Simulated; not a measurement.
K$_{2}$PtCl$_{4}$:
Space group P4/mmm (No. 123); a = b = 6.957 Å, c = 4.130 Å, α = β = γ = 90.00°

| atom | site | symmetry | x | y | z |
|---|---|---|---|---|---|
| K | 2e | mmm. | 0.0000 | 0.5000 | 0.5000 |
| Pt | 1a | 4/mmm | 0.0000 | 0.0000 | 0.0000 |
| Cl | 4j | m.2m | 0.2333 | 0.2333 | 0.0000 |

Relaxed at zero pressure with PBEsol (plane waves, PAW).

Task: The volume is lowered by 6 % and shape and atoms relax at that volume. What pressure results, and how do the axes share the change?

Result: 1.0 GPa; a -1.8 %, b -1.8 %, c -2.5 %; the energy rises by 5 meV/atom.

Task: The gap sampled on the k-mesh is 1.85 eV before. And after?

Result: 1.79 eV.

Task: Give the new structure.

Result: 
Space group P4/mmm (No. 123); a = b = 6.831 Å, c = 4.027 Å, α = β = γ = 90.00°

```csv
atom,site,symmetry,x,y,z
K,2e,mmm.,0.0000,0.5000,0.5000
Pt,1a,4/mmm,0.0000,0.0000,0.0000
Cl,4j,m.2m,0.2373,0.2373,0.0000
```

The phase is kept; no other phase was compared at this pressure.

The workflow started from a Materials Project entry (that database holds measured and hypothetical structures alike); the Crystallography Open Database files this formula in space group No. 123, but the cells were not matched. Its standing as an ambient phase is unchecked. The cell was relaxed with PBEsol under the symmetry of its start; its stability against distortions is not shown here. No spin polarisation was allowed. Spin–orbit coupling is left out wherever it is not named.

Potentials: the later of the program's two PAW sets.
